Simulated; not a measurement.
PbF₄:
Space group I4/mmm (No. 139); a = b = 4.3783 Å, c = 8.9151 Å, α = β = γ = 90.00°

| atom | site | symmetry | x | y | z |
|---|---|---|---|---|---|
| Pb | 2a | 4/mmm | 0.0000 | 0.0000 | 0.0000 |
| F | 4e | 4mm | 0.0000 | 0.0000 | 0.2230 |
| F | 4c | mmm. | 0.0000 | 0.5000 | 0.0000 |
(The calculation used a cell of 5 atoms; values per cell refer to that cell.)

This is the PBE-relaxed structure.

**Question.** All from PBE in a plane-wave PAW code, unless another level is named. Predict the band gap.

**Answer.** 2.04 eV (indirect).

**Question.** What about the smallest direct gap on the standard path?

**Answer.** 2.29 eV.

**Question.** Predict the valence-band maximum.

**Answer.** at X.

**Question.** And the conduction-band minimum?

**Answer.** at Γ.

The workflow started from a Materials Project entry (that database holds measured and hypothetical structures alike); the Crystallography Open Database files this formula in space group No. 139, but the cells were not matched. Whether it is the stable phase at ambient conditions was not checked. Symmetry was held in the PBE relaxation; its stability against distortions is not shown here. The volume lies over 15 % above that of the usual cell of this phase: another minimum, or an error of the functional. A crystal of weakly bound layers computed without a dispersion correction: the cell and the soft elastic constants depend strongly on that. Scalar-relativistic: spin–orbit coupling is off unless named, which matters more the heavier the elements.

Potentials: the later of the program's two PAW sets.
